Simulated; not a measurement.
**Molecular dynamics of ThOs2 (MgCu2-type structure)**

The computed numbers are results of PBEsol, scalar-relativistic (no spin polarisation) in a plane-wave PAW code at 420 eV, Γ-centred 3×3×3 mesh, 0.05 eV Gaussian smearing. The datasets are the program's generated set soft_2.

The start was a prototype's sites filled with these elements; the Crystallography Open Database holds the compound in this structure.

A 2×1×1 supercell of the relaxed crystal (12 atoms) starts from its ideal positions with Maxwell–Boltzmann velocities for 300 K; NVT with a Langevin thermostat, time step 1.5 fs.

```yaml
crystal:
  lattice:
    - [0.0, 7.6370388684, 7.6370388684]
    - [3.8185194342, 0.0, 3.8185194342]
    - [3.8185194342, 3.8185194342, 0.0]
  atoms:
    - { symbol: Th, position: [0.375, 0.75, 0.75] }
    - { symbol: Th, position: [0.25, 0.5, 0.5] }
    - { symbol: Os, position: [0.0625, 0.125, 0.125] }
    - { symbol: Os, position: [0.3125, 0.125, 0.125] }
    - { symbol: Os, position: [0.0625, 0.625, 0.125] }
    - { symbol: Os, position: [0.0625, 0.125, 0.625] }
    - { symbol: Th, position: [0.875, 0.75, 0.75] }
    - { symbol: Th, position: [0.75, 0.5, 0.5] }
    - { symbol: Os, position: [0.5625, 0.125, 0.125] }
    - { symbol: Os, position: [0.8125, 0.125, 0.125] }
    - { symbol: Os, position: [0.5625, 0.625, 0.125] }
    - { symbol: Os, position: [0.5625, 0.125, 0.625] }
basis:
  ecutwfc: 420
  ecutrho_ratio: 4
kpoints:
  mp_grid: { grid: [3, 3, 3] }
hamiltonian:
  xc: pbesol
scf:
  occupations: { method: gaussian, width: 0.05 }
output:
  forces: true
  stress: true
  eigenvalues: true
md:
  timestep: 1.5
  n_steps: 20
  ensemble: nvt_langevin
  temperature: 300
  initial_velocities: maxwell_boltzmann
  seed: 497400
```

Launched as:
```sh
dft run input.yaml --threads 8 --pin off --max-ram 12288MiB --backend cpu --events-out ev --progress --plain --runs-dir out
```

Q: How do temperature, potential energy and pressure develop over the first steps?

A: Kinetic energy flows into the lattice: the temperature goes from 275 K to 222 K after 30 fs and is still falling, with the potential energy 11 meV/atom over the start. Starting from the bottom of their wells, the modes swing together and trade kinetic for potential energy, and the thermostat adds or takes energy besides: kinetic plus potential energy has changed by 4 meV/atom at the last step. On so few atoms its random kicks make the temperature jump from step to step. The run is far too short for thermal averages. The temperature counts 3N degrees of freedom, and the pressure holds the kinetic part.

```tsv
t (fs)	T (K)	E_pot − E_pot(0) (meV/atom)	P (GPa)	rms shift (Å)
0.0	275	0.0	-0.32	0.000
1.5	272	0.0	-0.32	0.003
3.0	268	0.1	-0.32	0.005
4.5	289	0.3	-0.30	0.008
6.0	276	0.5	-0.29	0.011
7.5	268	0.8	-0.29	0.014
9.0	247	1.2	-0.28	0.016
10.5	251	1.5	-0.26	0.019
12.0	252	2.0	-0.24	0.021
13.5	261	2.5	-0.21	0.024
15.0	251	3.1	-0.19	0.026
16.5	277	3.8	-0.13	0.029
18.0	254	4.5	-0.12	0.031
19.5	232	5.2	-0.10	0.034
21.0	238	5.9	-0.06	0.036
22.5	232	6.7	-0.02	0.038
24.0	227	7.4	0.01	0.040
25.5	223	8.2	0.05	0.043
27.0	238	9.1	0.10	0.045
28.5	231	9.9	0.14	0.047
30.0	222	10.8	0.17	0.049
```

Q: At t = 19.5 fs the atoms stand as follows. Give the forces (eV/Å).
```xyz
12
Lattice="0.000 7.637 7.637 3.819 0.000 3.819 3.819 3.819 0.000" Properties=species:S:1:pos:R:3 pbc="T T T"
Th    5.706    5.731    5.746
Th    3.806    3.792    3.815
Os    0.962    0.936    0.971
Os    1.004    2.870    2.869
Os    2.859    0.964    2.854
Os    2.893    2.867    0.962
Th    5.722    9.530    9.527
Th    3.788    7.673    7.615
Os    0.947    4.744    4.771
Os    0.973    6.685    6.674
Os    2.850    4.765    6.665
Os    2.875    6.711    4.810
```

A: 
```
atom     Fx     Fy     Fz
 Th1   0.30  -0.11   0.08
 Th2   0.29   0.24   0.21
 Os3  -0.21   0.09  -0.10
 Os4  -0.45  -0.08  -0.01
 Os5   0.05  -0.30   0.16
 Os6  -0.17   0.17  -0.22
 Th7   0.11   0.19   0.15
 Th8   0.27  -0.29   0.30
 Os9   0.03   0.37  -0.05
Os10  -0.21   0.04  -0.12
Os11   0.08  -0.08   0.03
Os12  -0.09  -0.24  -0.43
```

Run time: 96 s on 8 threads of Arm Neoverse V2, on a shared host, peak memory 1.5 GiB.

Spin–orbit coupling, which matters for such heavy elements, is left out. The k-mesh is coarse, so small energy differences aren't converged.
